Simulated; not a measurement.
Symmetry broken, then relaxed in SiGe

The calculation used DFT r2SCAN, scalar-relativistic, plane waves, PAW. Cutoff 500 eV, Γ-centred 6×6×4 k-points, Gaussian smearing of 0.05 eV. No spin polarisation. Energies are free energies at this smearing, counted from the undisturbed cell; pressure is positive in compression.

Zero of the scan (relaxed at this level; it needn't be the usual structure):

```xyz
4
Lattice="3.9044 0.0000 0.0000 -1.9522 3.3813 0.0000 0.0000 0.0000 6.4537" Properties=species:S:1:pos:R:3 pbc="T T T"
Si    1.9522    1.1271    5.6435
Si    0.0000    2.2542    2.4167
Ge    1.9522    1.1271    3.2303
Ge    0.0000    2.2542    0.0034
```

The atoms are displaced (Å, in the unstrained cell):

```tsv
atom	ux	uy	uz
Si1	-0.052	0.057	0.012
Si2	-0.057	-0.011	0.058
Ge3	0.077	-0.081	-0.069
Ge4	0.033	0.035	0.000
```

Cell and atoms are then relaxed.

Problem. Does the relaxation return to the undisturbed structure?

Solution. Yes (up to a choice of domain or origin): same space group and volume, and an energy 0.0 meV/atom from it. The disturbance itself cost 72.0 meV/atom. The final space group reads P6_3mc (tolerance 0.05 Å) and the volume changes by -0.03 %.

Final structure:

```xyz
4
Lattice="3.9055 0.0000 -0.0001 -1.9528 3.3823 0.0001 -0.0002 0.0001 6.4477" Properties=species:S:1:pos:R:3 pbc="T T T"
Si    1.9528    1.1290    5.6389
Si   -0.0003    2.2534    2.4151
Ge    1.9524    1.1260    3.2266
Ge    0.0002    2.2563    0.0028
```

The relaxation, step by step (energy from the first step; small jumps at an unchanged geometry come where the plane waves are selected anew for the new cell):

```tsv
step	ΔE (meV/atom)	largest force component (eV/Å)	pressure (GPa)
1	0.0	1.695	0.75
2	-64.5	0.225	0.74
3	-71.4	0.007	0.16
4	-72.0	0.003	0.05
5	-72.0	0.003	0.05
```

Frames along the relaxation (Å, eV/Å):

```xyz
4
Lattice="3.904 0.000 0.000 -1.952 3.381 0.000 0.000 0.000 6.454" Properties=species:S:1:pos:R:3:forces:R:3 pbc="T T T" step=1
Si    1.900    1.184    5.655    1.194   -0.465   -0.548
Si   -0.057    2.243    2.474    1.669   -0.753   -1.242
Ge    2.029    1.046    3.161   -1.695    0.877    1.388
Ge    0.033    2.289    0.003   -1.168    0.341    0.403
4
Lattice="3.876 -0.007 0.055 -1.944 3.351 -0.048 0.090 -0.039 6.517" Properties=species:S:1:pos:R:3:forces:R:3 pbc="T T T" step=2
Si    2.017    1.087    5.718    0.098   -0.074   -0.103
Si    0.029    2.208    2.417    0.225   -0.087    0.020
Ge    1.983    1.083    3.290   -0.225    0.108    0.004
Ge   -0.007    2.240   -0.008   -0.098    0.053    0.079
4
Lattice="3.913 0.002 -0.005 -1.954 3.391 0.004 -0.008 0.004 6.410" Properties=species:S:1:pos:R:3:forces:R:3 pbc="T T T" step=3
Si    1.950    1.137    5.607    0.001   -0.003    0.007
Si   -0.003    2.261    2.406   -0.002    0.002    0.002
Ge    1.953    1.131    3.203    0.004    0.002   -0.002
Ge    0.002    2.264    0.001   -0.002   -0.002   -0.007
4
Lattice="3.906 0.000 0.000 -1.953 3.382 0.000 0.000 0.000 6.448" Properties=species:S:1:pos:R:3:forces:R:3 pbc="T T T" step=4
Si    1.953    1.129    5.639   -0.001   -0.002    0.002
Si    0.000    2.253    2.415   -0.001    0.002    0.003
Ge    1.952    1.126    3.227    0.002    0.001   -0.003
Ge    0.000    2.256    0.003    0.000   -0.001   -0.003
4
Lattice="3.906 0.000 0.000 -1.953 3.382 0.000 0.000 0.000 6.448" Properties=species:S:1:pos:R:3:forces:R:3 pbc="T T T" step=5
Si    1.953    1.129    5.639   -0.001   -0.002    0.002
Si    0.000    2.253    2.415   -0.001    0.002    0.003
Ge    1.952    1.126    3.227    0.002    0.001   -0.003
Ge    0.000    2.256    0.003    0.000   -0.001   -0.003
```

Wall-clock times with 4 atoms in the input, where recorded: r2SCAN single point (2 runs), 12 to 37 s each; r2SCAN cell relaxation, 3 min. They ran on one thread of AMD EPYC (Zen 3). Launch command: `dft run input.yaml --threads 1 --pin off --max-ram 2560MiB --backend cpu --events-out ev --progress --plain --runs-dir out`. The times give a sense of scale, and aren't a controlled comparison. The hosts were shared, and the program was a development build.
